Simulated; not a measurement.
Sr2TaNO3 in space group Immm (No. 71; Pearson symbol oI14) under volume change, r²SCAN (plane waves, PAW), shape and atoms relaxed at each volume.

| V (Å³/atom) | E − E(relaxed) (meV/atom) | P (GPa) | gap on the k-mesh (eV) |
|---|---|---|---|
| 13.361 | 65.5 | 17.35 | 0.85 |
| 13.802 | ? | ? | ? |
| 14.242 | ? | ? | ? |
| 14.683 | 0.0 | 0.00 | 1.07 |
| 15.123 | 5.7 | -4.03 | 1.11 |
| 15.564 | 21.5 | -7.35 | 1.15 |
| 16.004 | 45.5 | -10.00 | 1.17 |

### Question
What belongs in the gaps?

### Answer

- 14.242, E − E(relaxed) (meV/atom): 6.4
- 14.242, P (GPa): 4.83
- 14.242, gap on the k-mesh (eV): 1.01
- 13.802, E − E(relaxed) (meV/atom): 27.4
- 13.802, P (GPa): 10.56
- 13.802, gap on the k-mesh (eV): 0.94

### Question
What does a third-order Birch–Murnaghan fit give for V₀, B₀ and B′?

### Answer
V₀ = 14.68 Å³/atom, B₀ = 145 GPa, B′ = 5.0.

### Question
How does the gap respond to pressure near equilibrium?

### Answer
dE_g/d ln V ≈ 1.7 eV, so dE_g/dP = −(dE_g/d ln V)/B₀ ≈ -12 meV/GPa (for the gap sampled on this mesh).

The first step of the workflow began from a Materials Project structure, measured or hypothetical; the Crystallography Open Database copy checked does not list it. With N and O taken as one species the cell has the higher symmetry I4/mmm, so it may be an ordered model of a mixed-site phase. Its standing as an ambient phase is unchecked. Symmetry was held in the r²SCAN relaxation; its stability against distortions is not shown here. The run is not spin-polarised. Scalar-relativistic: spin–orbit coupling is off unless named, which matters more the heavier the elements.

Potentials: the later of the program's two PAW sets.
